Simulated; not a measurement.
ZnO (wurtzite), relaxed and computed with several functionals (plane waves, PAW). Much of their spread follows the volume that each gives.

```json
[
 {"functional": "LDA", "V (Å³/atom)": "11.33", "B₀ by P(V) fit (GPa)": "?"},
 {"functional": "PBE", "V (Å³/atom)": "12.33", "B₀ by P(V) fit (GPa)": "129"},
 {"functional": "HSE06", "V (Å³/atom)": "11.94", "B₀ by P(V) fit (GPa)": "145"},
 {"functional": "r²SCAN", "V (Å³/atom)": "11.81", "B₀ by P(V) fit (GPa)": "149"}
]
```

### Question
Fit a straight line to ln B₀ against ln V and predict the withheld value.

### Answer
Least squares on the 3 shown rows: ln B₀ = -3.41 × ln V + (13.427), with a scatter of 0.4 %. For LDA this gives 172. The run itself gave 161, a miss of 6.8 % of that, well beyond the scatter. But three points barely test a line with two parameters, and LDA's volume lies below all of theirs, so this is an extrapolation, and the small scatter is no measure of its error.

All cells were relaxed under the symmetry of their starts (and spin orders); stability against distortions was not tested throughout.

Potentials: the earlier of the program's two PAW sets. The files were generated under PBE; for other functionals the program regenerates the frozen cores, and for LDA and PBEsol the local potential too.

The program is a plane-wave DFT code.
